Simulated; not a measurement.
At an interface, oxygen moves towards the element that binds it most strongly. Formation energy per oxygen atom ranks the binary oxides, and the reference for it cancels in every difference.

The yardstick is α-quartz SiO2. Reaction per O atom: the row's oxide plus the reference's other element gives the reference oxide plus the row's element.

Where the numbers come from: ΔH_f: r²SCAN, 0 K, against the elements in the same set-up, no fitted corrections; the partner's electronegativity: pymatgen's element table.

Runs started from generated or typed cells of the structure named: La2O3; polar orthorhombic HfO2. No claim is made that this is a known or stable phase: ZrO2 (Pnma, oP12). Over 15 meV/atom above the lowest phase of their formula at hand: ZrO2 (Pnma, oP12) (27 meV/atom, r²SCAN), polar orthorhombic HfO2 (21 meV/atom, r²SCAN). Known as high-pressure phases, here at zero pressure: TiO2 (Pbcn, oP12). Spin–orbit coupling is left out unless named. ΔH_f counts from the lowest computed solid of each element, oxygen or nitrogen as a molecular crystal: Hf (P6_3/mmc), La (P6_3/mmc), O (C2/m, antiferromagnetic), Si (Fd-3m), Ti (P6/mmm, the ω phase, not the usual hcp), Zr (P6_3/mmc).

| crystal | ΔH_f (eV/atom) | atoms per O | electronegativity of the partner (Pauling) |
|---|---|---|---|
| La2O3 (P-3m1) | −3.658 | 1.667 | 1.10 |
| TiO2 (Pbcn, oP12) | −3.291 | 1.500 | 1.54 |
| ZrO2 (Pnma, oP12) | −3.692 | 1.500 | 1.33 |
| polar orthorhombic HfO2 (Pca2₁) | −3.754 | 1.500 | 1.30 |
| α-quartz SiO2, reference | −2.994 | 1.500 | 1.90 |

Working rules: energy per O = ΔH_f × atoms per O; reaction energy = reference − row (positive: the row is not reduced).

### Question
From the table, find energy per O and reaction energy for polar orthorhombic HfO2.

### Answer

1. energy per O: −3.754 × 1.500 = −5.631 eV
2. reaction energy: (−4.491) − (−5.631) = 1.14 eV

### Question
Which order results for reaction energy (most stable first)?

### Answer
The same steps for every row:

```tsv
crystal	energy per O (eV)	reaction energy (eV)
La2O3 (P-3m1)	−6.098	1.61
TiO2 (Pbcn, oP12)	−4.937	0.45
ZrO2 (Pnma, oP12)	−5.538	1.05
polar orthorhombic HfO2 (Pca2₁)	−5.631	1.14
α-quartz SiO2, reference	−4.491	0.00
```

Ranking by reaction energy, most stable first: La2O3 (1.61 ± 0.071), polar orthorhombic HfO2 (1.14 ± 0.065) ≈ ZrO2 (Pnma, oP12) (1.05 ± 0.065), TiO2 (Pbcn, oP12) (0.45 ± 0.065), α-quartz SiO2 (0.00 ± 0.065). The ± follows from allowances picked for this note (ΔH_f 0.04 eV/atom, 0.025 eV on the figure itself), carried to first order and added in quadrature, each row's own inputs moving alone; ≈ joins neighbours closer than their two ± added in quadrature. At the edge of that rule, so that a last digit could turn the call: polar orthorhombic HfO2 and ZrO2 (Pnma, oP12). On this figure 4 of 4 candidates do clearly better than the reference.

Not reduced by the reference's element: La2O3, TiO2 (Pbcn, oP12), ZrO2 (Pnma, oP12), polar orthorhombic HfO2 (the elements of such rows can in turn scavenge oxygen from α-quartz SiO2). Reduced: none.

Lower oxides of the row's element, ternary and intermetallic products and entropy are ignored and can undo a positive result. Uncorrected formation energies carry the functional's error for the molecule, which cancels in the reaction energy. Phases over 50 meV/atom above the lowest one at hand were not drawn (by r²SCAN where it compared them, else by the largest value; a layered or molecular lowest phase counts only with a dispersion term); other phases could lie lower still. Each row is the phase named, which need not be the stable one under ambient conditions. Rows were sampled with a lean to familiar crystals, related or not, whatever their agreement with measurement; tables with many equal figures were not kept. Limits of the draw: ΔH_f under −0.1 eV/atom; for ΔH_f, runs without a dispersion term and no Mn. As a rule kept out of such tables: 4f compounds, open-shell compounds run without a Hubbard term, cells found unstable in the tests at hand, cells close to a higher symmetry, and runs set to a pressure or over 12 % in volume from the crystal's fullest run.
